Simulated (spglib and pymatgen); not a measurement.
# Y(AlSi)2 in P-3m1

```cif
data_Al2Si2Y
_chemical_formula_sum 'Y1 Al2 Si2'
_space_group_name_H-M_alt 'P-3m1'
_space_group_IT_number 164
_space_group_name_Hall '-P 3 2"'
_cell_length_a 4.17735
_cell_length_b 4.17735
_cell_length_c 6.61598
_cell_angle_alpha 90.000
_cell_angle_beta 90.000
_cell_angle_gamma 120.000
loop_
_atom_site_label
_atom_site_type_symbol
_atom_site_symmetry_multiplicity
_atom_site_Wyckoff_symbol
_atom_site_fract_x
_atom_site_fract_y
_atom_site_fract_z
_atom_site_occupancy
Y1 Y 1 a 0.00000 0.00000 0.00000 1
Al1 Al 2 d 0.66667 0.33333 0.35735 1
Si1 Si 2 d 0.33333 0.66667 0.26181 1
```

Problem. Do the factor-group analysis of the Γ-point phonons.

Solution. Point group -3m, 5 atoms in the primitive cell, 15 modes. Γ = 2A1g + 2Eg + 3A2u + 3Eu. Acoustic: A2u + Eu. IR active: 2A2u + 2Eu. Raman active: 2A1g + 2Eg. Silent: none. (Labels as in phonopy's character tables, standard setting.)

Structure: Materials Project mp-10435, relaxed with DFT. Analysis: spglib and pymatgen, 0.01 Å.
